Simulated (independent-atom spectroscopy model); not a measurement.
# X-ray fluorescence of YGeRh₂

Material: YGeRh₂, density 8.872 g/cm³ (from a DFT-relaxed cell). Calculated with the Sherman equation for a thick sample under monochromatic light: primary fluorescence only, ideal detector. Only a fixed set of main lines is modelled (Kα, Kβ; from Sc Lℓ, Lη, Lα, Lβ1-4,6,15, Lγ1-3; from Gd Mα and Mβ, which are rough), and Siegbahn partners within 80 eV are merged at their weighted mean. Lines under 1 keV or 0.3 % are left out.

Input settings:

```yaml
task: "xrf"
elements: ["Y", "Ge", "Rh"]
counts: [1, 1, 2]
density: 8.872   # g/cm^3
photon_energy: 20.216   # keV
incidence_angle: 60   # deg
take_off_angle: 40   # deg
```

Conditions: 20.216 keV photons, incidence 60°, take-off 40° from the surface.

```
energy (keV)  assignment  relative intensity  depth (μm)
       9.876    Ge Kα1,2                25.0         6.6
      10.980    Ge Kβ1,3                 4.5         8.2
      14.933     Y Kα1,2               100.0          11
      16.734     Y Kβ1,3                19.4          13
      17.013       Y Kβ2                 2.7          13
```

The depth is the 1/e sampling depth of each line in this geometry.

No peak is listed for Rh: its lines are not excited, lie outside the range or fall under the cut.
